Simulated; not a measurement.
CrSnS3:
```yaml
crystal:
  lattice:
    - [6.27151, 0.00000, 0.00000]
    - [-3.13576, 5.43129, 0.00000]
    - [0.00000, 0.00000, 32.00000]
  atoms:
    - { symbol: Sn, position: [0.00000, 0.00000, 0.54202] }
    - { symbol: Sn, position: [0.00000, 0.00000, 0.45798] }
    - { symbol: Cr, position: [0.33333, 0.66667, 0.50000] }
    - { symbol: S, position: [0.39431, 0.39431, 0.45281] }
    - { symbol: S, position: [0.00000, 0.60569, 0.45281] }
    - { symbol: S, position: [0.60569, 0.00000, 0.45281] }
    - { symbol: Cr, position: [0.66667, 0.33333, 0.50000] }
    - { symbol: S, position: [0.60569, 0.60569, 0.54719] }
    - { symbol: S, position: [0.00000, 0.39431, 0.54719] }
    - { symbol: S, position: [0.39431, 0.00000, 0.54719] }
```
The run is spin-polarised; directions of the spins, atom by atom: 0 0 ↑ 0 0 0 ↑ 0 0 0.
Free-standing layer in the xy plane with vacuum along z and no interaction between images.

Relaxed with PBE.

**Question.** All from the unnamed program at the PBE level (PAW), unless another level is named. Give the hole effective mass, in the valley at Γ.

**Answer.** 1.7 mₑ.

**Question.** And the ionisation potential (Kohn–Sham)?

**Answer.** 5.04 eV.

**Question.** Predict the electron effective mass, in the valley at K.

**Answer.** 1.6 mₑ.

**Question.** Predict the electron affinity (Kohn–Sham).

**Answer.** 4.82 eV.

Space group P-31m (CrSiTe3-type). The layer was typed in or built on a layer type; whether it exists free-standing was not checked. The PBE relaxation kept the symmetry of its start; its stability against distortions is not shown here. The final state is ferromagnetic, chosen from 4 collinear starts compared on coarse meshes (ties went to the first, and starts can fall back to one state), not a proven ground state. No Hubbard U is applied. Spin–orbit coupling is left out wherever it is not named.

Potentials: the later of the program's two PAW sets.

Edges and masses are those of Kohn–Sham bands, whose gap is no quasiparticle gap.
